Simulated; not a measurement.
Consider the following.

CdTe:
```
CdTe
1.0
    0.00000     3.30922     3.30922
    3.30922     0.00000     3.30922
    3.30922     3.30922     0.00000
Cd Te
1 1
Cartesian
  0.00000   0.00000   0.00000
  4.96383   4.96383   4.96383
```

This is the PBE-relaxed structure.

**Question.** All from plane-wave PAW PBE, unless another level is named. Estimate the formation energy from the elements (no fitted shifts).

**Answer.** -0.46 eV/atom.

**Question.** Give the band gap.

**Answer.** 0.58 eV (direct).

**Question.** Predict the valence-band maximum.

**Answer.** at Γ.

Space group F-43m (zinc blende). The cell was relaxed with PBE under the symmetry of its start. The references are the lowest solids computed at this level, not always the standard phases. Scalar-relativistic: spin–orbit coupling is off unless named, which matters more the heavier the elements.

Potentials: the later of the program's two PAW sets.
